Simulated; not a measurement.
Question: CdIn2O4 (spinel, Fd-3m) is relaxed with plane-wave PAW PBEsol. What lattice parameters of the conventional cell result?

Answer: a = 9.191 Å.

Question: Give the free coordinates with the occupied sites.

Answer: In one choice of origin and axes:

```json
[
 {"atom": "In", "site": "16d", "symmetry": ".-3m", "x": "0.6250", "y": "0.6250", "z": "0.6250"},
 {"atom": "O", "site": "32e", "symmetry": ".3m", "x": "0.3877", "y": "0.3877", "z": "0.3877"},
 {"atom": "Cd", "site": "8a", "symmetry": "-43m", "x": "0.0000", "y": "0.0000", "z": "0.0000"}
]
```

Question: Is it a metal or does it have a gap at this level?

Answer: A gap of 0.97 eV, indirect.

The PBEsol relaxation kept the symmetry of its start. Spin–orbit coupling is left out wherever it is not named.

Potentials: the later of the program's two PAW sets.
